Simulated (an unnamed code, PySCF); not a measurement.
### Question
A design asks for orbital gap 9.1 to 13 eV (ωB97X/def2-TZVPD, PySCF); vertical ionisation energy (to the doublet) 17 to 22 eV (CCSD(T)/CBS(def2-TZVPPD,def2-QZVPPD), the unnamed code). Which of the computed substances qualify?

### Answer
One answer among several that fit: 

```
substance                 orbital gap  vertical ionisation energy (to the doublet)                                                                                                                 conditions
------------------------  -----------  -------------------------------------------  -------------------------------------------------------------------------------------------------------------------------
HZn+ (SMILES [ZnH+])         10.95 eV                                     19.42 eV   gas phase, geometry PBE-D3(BJ)/def2-TZVPD; geometry B3LYP-D3(BJ)/def2-TZVP (unnamed code). Frozen core, no spin-orbit coupling
FSn+ (SMILES [F][Sn+])       11.41 eV                                     19.05 eV  gas phase, geometry B3LYP-D3(BJ)/def2-TZVP; geometry B3LYP-D3(BJ)/def2-TZVP (unnamed code). Frozen core, no spin-orbit coupling
ClPb+ (SMILES [Cl][Pb+])      9.97 eV                                        17 eV  gas phase, geometry B3LYP-D3(BJ)/def2-TZVP; geometry B3LYP-D3(BJ)/def2-TZVP (unnamed code). Frozen core, no spin-orbit coupling
```

Stability and synthesis are not judged here.
